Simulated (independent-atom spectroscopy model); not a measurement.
Simulated: angle-resolved photoelectron peak ratio of a uniform film on a substrate, with effective attenuation lengths from TPP-2M inelastic mean free paths (nominal band gaps) corrected for elastic scattering by the single-scattering albedo, Dirac-Hartree-Slater cross sections, magic-angle geometry in the dipole approximation. Angles are from the surface normal. Film V (5.69 g/cm³) on GaN (6.15 g/cm³), photon energy 9251.7 eV, peaks V 1s (film) and Ga 2s (substrate).

Attenuation lengths: 5.05 nm for the film peak in the film, 9.73 nm for the substrate peak in the film and 9.61 nm in the substrate.

Q: The model is R = R∞·[1 − exp(−d/(L_f cos θ))]/exp(−d/(L_s cos θ)), with L_f and L_s the lengths of the film and substrate peaks in the film, and R∞ = 4.181 the ratio of the two bulk signals. How thick is the film?

```
emission angle (°)  film/substrate ratio
                 0                  28.8
                10                  29.7
                20                  32.8
                30                  39.3
                40                  53.1
                45                  65.9
                50                  87.0
                55                   126
```

A: d = 19 nm. At normal emission 1 − exp(−d/L_f) = 0.977 and exp(−d/L_s) = 0.142, which gives R ≈ 28.8.
